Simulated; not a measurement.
In plane-wave PAW r²SCAN, BPO4 in the tetragonal phase (I-4; B on 2d, P on 2a, O on 8g) relaxes to a = 4.352 Å, c = 6.660 Å. B has 4 nearest neighbours from 1.46 Å (tetrahedral); P has 4 nearest neighbours from 1.53 Å (tetrahedral); O has 2 nearest neighbours from 1.46 Å (bent). Its formation energy from the elements is -2454 meV/atom, with no fitted shifts.

It is gapped at this level: 8.26 eV (indirect). The valence maximum lies at M and the conduction minimum at Γ.

The first step of the workflow began from a Materials Project structure, measured or hypothetical; the Crystallography Open Database files this formula in space group No. 82, but the cells were not matched. Whether it is the stable phase at ambient conditions was not checked. The cell was relaxed with r²SCAN under the symmetry of its start; whether a distortion lowers the energy is not shown. The references are the lowest solids computed at this level, not always the standard phases (solids in place of the gases).

Potentials: the later of the program's two PAW sets.
